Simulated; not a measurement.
CaSi3Ir:
```
CaSi3Ir
1.0
   -2.10784     2.10784     4.95021
    2.10784    -2.10784     4.95021
    2.10784     2.10784    -4.95021
Ca Si Ir
1 3 1
Direct
  0.99992   0.99992   0.00000
  0.40853   0.40853   0.00000
  0.25926   0.75926   0.50000
  0.75926   0.25926   0.50000
  0.64715   0.64715   0.00000
```

Relaxed with PBE. Special points in fractions of this cell's reciprocal vectors: Γ (0.000, 0.000, 0.000); X (0.000, 0.000, 0.500); P (0.250, 0.250, 0.250); N (0.000, 0.500, 0.000); M (0.500, 0.500, -0.500); S (0.295, 0.705, -0.295); S0 (-0.295, 0.295, 0.295); R (-0.091, 0.091, 0.500); G (0.500, 0.500, -0.091).

Problem. List the band energies nearest the Fermi level at these points for PBE (plane waves, PAW).

Solution. In eV from the Fermi level; about four levels below and three above (degenerate sets whole), none deeper than 8.9 eV; points with the same levels are listed once.

```
k                    below           above
-  -----------------------  --------------
Γ  -2.49 -2.35 -1.13 -1.13  0.61 0.61 0.89
X  -2.86 -1.97 -1.84 -1.55  2.51 3.97 4.00
P  -2.77 -1.88 -1.88 -1.73  2.15 4.03 4.03
N  -2.94 -2.72 -1.50 -0.75  0.07 0.80 2.58
M  -2.41 -2.41 -1.51 -0.30  2.02 2.02 2.63
S  -3.21 -1.80 -1.68 -1.02  0.53 1.28 2.63
R  -2.56 -1.86 -1.47 -1.13  2.40 3.83 4.08
```

Space group I4mm. The workflow started from a Materials Project entry (that database holds measured and hypothetical structures alike); the Crystallography Open Database copy checked does not list it. Its standing as an ambient phase is unchecked. The PBE relaxation kept the symmetry of its start; its stability against distortions is not shown here. The run is not spin-polarised. Scalar-relativistic: spin–orbit coupling is off unless named, which matters more the heavier the elements.

Potentials: the later of the program's two PAW sets.
